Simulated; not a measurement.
WAs$_{4}$Ge$_{2}$:
```xyz
7
Lattice="3.6932 0.0000 0.0000 -1.8466 3.1984 0.0000 0.0000 0.0000 47.0000" Properties=species:S:1:pos:R:3 pbc="T T F"
As     0.0000     2.1323    18.4141
Ge     1.8466     1.0661    19.5884
As     1.8466     1.0661    22.0384
W      0.0000     0.0000    23.5000
As     1.8466     1.0661    24.9616
Ge     1.8466     1.0661    27.4116
As     0.0000     2.1323    28.5859
```
Free-standing layer in the xy plane with vacuum along z and no interaction between images.

Relaxed with PBE. Special points in fractions of this cell's reciprocal vectors: Γ (0.000, 0.000, 0.000); M (0.500, 0.000, 0.000); K (0.333, 0.333, 0.000).

Task: List the band energies nearest the valence-band maximum at these points for plane-wave PAW PBE with spin–orbit coupling.

Result: In eV from the valence-band maximum; about four levels below and three above (degenerate sets whole), none deeper than 8.9 eV; points with the same levels are listed once.

| k | below | above |
|---|---|---|
| Γ | -0.50 -0.50 -0.23 -0.23 | 1.53 1.53 1.53 1.53 |
| M | -1.26 -1.26 -1.04 -1.04 | 0.66 0.66 0.87 0.87 |
| K | -2.03 -1.97 -0.52 0.00 | 0.15 0.18 0.34 |

Space group P-6m2 (MA2Z4 (prismatic core, outer Z over the empty site)-type). The layer was typed in or built on a layer type; whether it exists free-standing was not checked. Symmetry was held in the PBE relaxation; whether a distortion lowers the energy is not shown. The run is not spin-polarised.

Potentials: the later of the program's two PAW sets.
